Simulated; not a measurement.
HfO₂:
```cif
data_Hf2O4
_chemical_formula_sum 'Hf2 O4'
_space_group_name_H-M_alt 'P42/nmc :1'
_space_group_IT_number 137
_space_group_name_Hall 'P 4n 2n -1n'
_cell_length_a 3.57671
_cell_length_b 3.57671
_cell_length_c 5.18463
_cell_angle_alpha 90.000
_cell_angle_beta 90.000
_cell_angle_gamma 90.000
loop_
_space_group_symop_operation_xyz
  'x, y, z'
  '-y+1/2, x+1/2, z+1/2'
  '-x, -y, z'
  'y+1/2, -x+1/2, z+1/2'
  'x+1/2, -y+1/2, -z+1/2'
  '-y, -x, -z'
  '-x+1/2, y+1/2, -z+1/2'
  'y, x, -z'
  '-x+1/2, -y+1/2, -z+1/2'
  'y, -x, -z'
  'x+1/2, y+1/2, -z+1/2'
  '-y, x, -z'
  '-x, y, z'
  'y+1/2, x+1/2, z+1/2'
  'x, -y, z'
  '-y+1/2, -x+1/2, z+1/2'
loop_
_atom_site_label
_atom_site_type_symbol
_atom_site_symmetry_multiplicity
_atom_site_Wyckoff_symbol
_atom_site_fract_x
_atom_site_fract_y
_atom_site_fract_z
_atom_site_occupancy
Hf1 Hf 2 a 0.00000 0.00000 0.00000 1
O1 O 4 d 0.00000 0.50000 0.19901 1
```

Relaxed at zero pressure with HSE06 in a plane-wave PAW code.

Task: The volume is lowered by 3 % and shape and atoms relax at that volume. What pressure results, and how do the axes share the change?

Result: 6.5 GPa; a -0.8 %, b -0.8 %, c -1.5 %; the energy rises by 6 meV/atom.

Task: The gap sampled on the k-mesh is 6.33 eV before. And after?

Result: 6.26 eV.

Task: Give the new structure.

Result: 
Space group P4₂/nmc, origin choice 1 (No. 137); a = 3.5489 Å, b = 3.5489 Å, c = 5.1081 Å, α = 90.00°, β = 90.00°, γ = 90.00°

```csv
atom,site,symmetry,x,y,z
Hf,2a,-4m2,0.0000,0.0000,0.0000
O,4d,2mm.,0.0000,0.5000,0.2062
```

The phase is kept; no other phase was compared at this pressure.

Space group P4_2/nmc. This is a known high-temperature phase of the composition, computed here at zero pressure and temperature. Symmetry was held in the HSE06 relaxation; its stability against distortions is not shown here. No spin polarisation was allowed. Scalar-relativistic: spin–orbit coupling is off unless named, which matters more the heavier the elements.

Potentials: the earlier of the program's two PAW sets. The files were generated under PBE; for other functionals the program regenerates the frozen cores, and for LDA and PBEsol the local potential too.
